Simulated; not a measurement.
Consider the following.

PtPb, hypothetical anti-NiAs arrangement (Pb on the Ni site, Pt on the As site):
Space group P6₃/mmc (No. 194); a = 3.8189 Å, b = 3.8189 Å, c = 7.1959 Å, α = 90.00°, β = 90.00°, γ = 120.00°

| atom | site | symmetry | x | y | z |
|---|---|---|---|---|---|
| Pb | 2a | -3m. | 0.0000 | 0.0000 | 0.0000 |
| Pt | 2c | -6m2 | 0.3333 | 0.6667 | 0.2500 |

This is the r²SCAN-relaxed structure.

All from plane-wave PAW r²SCAN, unless another level is named. Give the density of states at the Fermi level.

0.44 states/eV per atom (mean over ±0.08 eV).

And the formation energy from the elements (no fitted shifts)?

-0.013 eV/atom.

Space group P6_3/mmc (anti-NiAs type). The workflow started from an entry of the Crystallography Open Database (COD). The known PtPb phase is of the NiAs type with the two sites the other way round (Pt on 2a, Pb on 2c), so the cell shape, formation energy and density of states here are not those of the known phase. Symmetry was held in the r²SCAN relaxation; its stability against distortions is not shown here. No spin polarisation was allowed. Axis ratios of metals converge slowly with the k-mesh, so a and c are less sure than the volume. The references are the lowest solids computed at this level, not always the standard phases. Spin–orbit coupling is left out.

Potentials: the later of the program's two PAW sets.
